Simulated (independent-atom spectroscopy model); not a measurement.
Simulated ion backscattering from a thin film (Rutherford cross sections with L'Ecuyer screening, mean atomic weights, no energy loss or resonances); ideal resolution, and atoms about as light as the ion give no peak. Conditions: 2 MeV ⁴He ions, scattering angle 120°.

**Question.** Which composition gives this spectrum?

```csv
energy (keV),relative intensity
1423,37.4
1738,89.3
1861,100.0
```

In this model the signal per atom, relative to the largest, is 0.0624 for the peak at 1423, 0.298 for the peak at 1738, 1.00 for the peak at 1861.

A. Rb₂Er₃Cl₈
B. Rb₂ErCl₂
C. Rb₂ErCl₁₂
D. Rb₃ErCl₆

**Answer.** D. Assignments: 1423 Cl, 1738 Rb, 1861 Er. Intensity over signal per atom gives Cl 37.4/0.0624 ≈ 600, Rb 89.3/0.298 ≈ 300, Er 100.0/1.00 ≈ 100, in the ratio 6 : 3 : 1.
